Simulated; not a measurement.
Data:

VO2:
```
CELL_PARAMETERS angstrom
      4.53540     0.00000     0.00000
      0.00000     4.53540     0.00000
      0.00000     0.00000     2.80320
ATOMIC_POSITIONS crystal
  V  0.50000 0.50000 0.00000
  V  0.00000 0.00000 0.50000
  O  0.70106 0.70106 0.50000
  O  0.29894 0.29894 0.50000
  O  0.79894 0.20106 0.00000
  O  0.20106 0.79894 0.00000
```
The run is spin-polarised.

This is the PBEsol-relaxed structure.

**Question.** All from PBEsol (plane waves, PAW), unless another level is named. Give the magnetic order.

**Answer.** ferromagnetic.

**Question.** And the Bader charges?

**Answer.** V +2.09, O -1.05 e.

Space group P4_2/mnm (rutile). This is a known high-temperature phase of the composition, computed here at zero pressure and temperature. The cell was relaxed with PBEsol under the symmetry of its start; its stability against distortions is not shown here. Spin order of the final state: ferromagnetic, chosen from 3 collinear starts compared on coarse meshes (ties went to the first, and starts can fall back to one state), not a proven ground state. No Hubbard U is applied.

Potentials: the later of the program's two PAW sets.
